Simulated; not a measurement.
# Computed properties of ZrCl₄

ZrCl4:
```xyz
10
Lattice="6.1441 0.0000 0.0000 0.0000 7.1462 0.0000 -1.9961 0.0000 5.7375" Properties=species:S:1:pos:R:3 pbc="T T T"
Zr    -1.4971     5.9392     4.3032
Zr    -0.4990     1.2070     1.4344
Cl     4.5099     2.6655     0.0546
Cl    -0.3619     4.4808     5.6830
Cl     0.6361     2.6655     2.8142
Cl     3.5118     4.4808     2.9233
Cl     0.4513     6.3557     2.8456
Cl     3.6967     0.7905     2.8919
Cl     4.6947     6.3557     0.0232
Cl    -0.5468     0.7905     5.7144
```

Space group P2/c (No. 13); conventional cell a = 6.144 Å, b = 7.146 Å, c = 6.075 Å, α = 90.00°, β = 109.18°, γ = 90.00°.

Method: plane-wave PAW LDA. Structure relaxed to zero pressure with the same functional. Other levels are named where they apply.

### Cell and energy

- Volume per atom = 25.19 Å³
- Density = 3.07 g/cm³
- Formation energy from the elements (no fitted shifts) = -1.77 eV/atom

### Electronic structure

Band gap: 3.34 eV (indirect)
Valence-band maximum: at Γ
Conduction-band minimum: off the standard path, at k = (0.365, 0.000, -0.490) in fractions of the reciprocal vectors
Smallest direct gap on the standard path: 3.37 eV
Electron effective mass: 1.4, 3.2, 5.1 mₑ (principal values)
Hole effective mass: 0.93, 1.0, 7.7 mₑ (principal values)

### Mechanics

- Bulk modulus (Birch–Murnaghan fit): 14.4 GPa
- Pressure derivative B′: 9.7
- Elastic constants (relaxed ions, GPa): C11 = 23.6, C22 = 22.5, C33 = 39.3, C12 = 9.1, C13 = 8.4, C23 = 9.1, C44 = 9.5, C55 = 7.0, C66 = 7.0, C15 = 3.1, C25 = -1.9, C35 = -5.8, C46 = -2.2
- Mechanical stability: stable (all eigenvalues of C positive)
- Hill bulk and shear moduli: 15.0 and 7.7 GPa
- Young's modulus: 19.8 GPa
- Poisson's ratio: 0.28
- Debye temperature from the elastic constants: 179 K

### Dielectric response

- Electronic dielectric constant ε∞ (DFPT): 3.55 (xx), 3.75 (yy), 4.04 (zz)
- Static dielectric constant ε0 (ions relaxed, cell fixed): 4.83 (xx), 5.46 (yy), 9.82 (zz)
- Born charges (a third of the trace): Zr +4.11, Cl -1.11 to -0.95 e

### Phonons

Highest zone-centre frequency (without LO–TO term): 404 cm⁻¹
Zone-centre stability: no imaginary mode at Γ
Dynamical stability on the path: stable (no imaginary branch)
Zero-point energy: 32.8 meV/atom
Vibrational entropy at 300 K: 36.5 J/(K·mol of atoms)

The first step of the workflow began from a Materials Project structure, measured or hypothetical; the Crystallography Open Database files this formula in space group No. 13, but the cells were not matched. Its standing as an ambient phase is unchecked. Symmetry was held in the LDA relaxation. The run is not spin-polarised. A crystal of weakly bound chains computed without a dispersion correction: the cell and the soft elastic constants depend strongly on that. The references are the lowest solids computed at this level, not always the standard phases (solids in place of the gases). Spin–orbit coupling is left out wherever it is not named.

Potentials: the later of the program's two PAW sets.
